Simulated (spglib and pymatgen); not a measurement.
```cif
data_ClLi3O
_chemical_formula_sum 'Li3 Cl1 O1'
_space_group_name_H-M_alt 'Pm-3m'
_space_group_IT_number 221
_space_group_name_Hall '-P 4 2 3'
_cell_length_a 3.90834
_cell_length_b 3.90834
_cell_length_c 3.90834
_cell_angle_alpha 90.000
_cell_angle_beta 90.000
_cell_angle_gamma 90.000
loop_
_atom_site_label
_atom_site_type_symbol
_atom_site_symmetry_multiplicity
_atom_site_Wyckoff_symbol
_atom_site_fract_x
_atom_site_fract_y
_atom_site_fract_z
_atom_site_occupancy
Li1 Li 3 c 0.00000 0.50000 0.50000 1
Cl1 Cl 1 a 0.00000 0.00000 0.00000 1
O1 O 1 b 0.50000 0.50000 0.50000 1
```

Compute the powder pattern for Cu Kα radiation (λ = 1.54184 Å).

Simulated powder pattern, Cu Kα, λ = 1.54184 Å (kinematic, ideal powder, no thermal factors, no anomalous dispersion; the 30 strongest lines at most, above 1 %, up to 2θ = 90°):

| 2θ (°) | I/Imax (%) | hkl |
|---|---|---|
| 22.75 | 11 | (100) |
| 32.40 | 100 | (110) |
| 39.95 | 19 | (111) |
| 46.47 | 32 | (200) |
| 52.34 | 4.0 | (210) |
| 57.78 | 27 | (211) |
| 67.82 | 18 | (220) |
| 72.56 | 2.3 | (221)+(300) |
| 77.18 | 10 | (310) |
| 81.72 | 7.5 | (311) |
| 86.20 | 5.9 | (222) |

Coordinates from mp-985585 of the Materials Project (computed, not measured). By spglib and pymatgen, symprec 0.01 Å.
